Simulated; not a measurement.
Relaxed-ion elastic tensor of HfSiO₄ in space group I4_1/amd (No. 141; Hf on 4a, Si on 4b, O on 16h) in GPa (Voigt order), the unnamed program at the PBEsol level (PAW); density 6.95 g/cm³, 10.78 Å³ per atom.

```
 428  69.4   151   0.0   0.0   0.0
69.4   428   151   0.0   0.0   0.0
 151   151   484   0.0   0.0   0.0
 0.0   0.0   0.0   109   0.0   0.0
 0.0   0.0   0.0   0.0   109   0.0
 0.0   0.0   0.0   0.0   0.0  49.6
```

Is the crystal mechanically stable?

Yes: the smallest eigenvalue of C is 49.6 GPa.

Work out the Voigt, Reuss and Hill averages.

K_V = 232, K_R = 227, K_H = 229; G_V = 118, G_R = 97.7, G_H = 108 GPa.

Give Young's modulus, Poisson's ratio, Pugh's ratio and the universal anisotropy index.

E = 9KG/(3K + G) = 280 GPa; ν = 0.30; K/G = 2.12 (ductile by the Pugh limit of 1.75); A_U = 5G_V/G_R + K_V/K_R − 6 = 1.07.

Estimate the sound speeds and the Debye temperature.

v_l = √((K + 4G/3)/ρ) = 7330 m/s, v_t = √(G/ρ) = 3940 m/s, mean 4400 m/s; Θ = (h/k)(3n/4πV)^(1/3) v_m = 593 K.

Solve the Christoffel equation for the three sound speeds along x, y, z.

Eigenvalues of C_ijkl n_j n_l equal ρv². In km/s, slowest first: x 2.67, 3.96, 7.85; y 2.67, 3.96, 7.85; z 3.96, 3.96, 8.35.

How much does each axis shrink under pressure?

Linear compressibilities β_i = Σ_j S_ij (j = 1 to 3): x 1.7, y 1.7, z 1.00 per TPa.

The cell was relaxed with PBEsol under the symmetry of its start. The run is not spin-polarised. Scalar-relativistic: spin–orbit coupling is off unless named, which matters more the heavier the elements.

Potentials: the earlier of the program's two PAW sets. The files were generated under PBE; for other functionals the program regenerates the frozen cores, and for LDA and PBEsol the local potential too.
